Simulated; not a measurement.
Values for one crystal, relaxed and computed with PBEsol in a plane-wave PAW code; other levels are named.

| Property | Result |
|---|---|
| Volume per atom | 21.10 Å³ |
| Band gap | 0.11 eV (indirect) |
| Poisson's ratio | 0.17 |
| Hill bulk and shear moduli | 56.1 and 46.7 GPa |
| Hole effective mass, band 1 of 3 at the edge | 0.34 along [100], 9.1 along [110], 0.95 along [111] (mₑ) |
| Young's modulus | 110 GPa |
| Debye temperature from the elastic constants | 571 K |

Task: Which compound is it?
(A) MgO, CsCl type
(B) KMgH3, cubic perovskite
(C) Mg2Si, fluorite or antifluorite type
(D) MgS, rock salt

Result: C, Mg2Si, fluorite or antifluorite type

Space group Fm-3m (fluorite or antifluorite type). Symmetry was held in the PBEsol relaxation.

Potentials: the later of the program's two PAW sets.
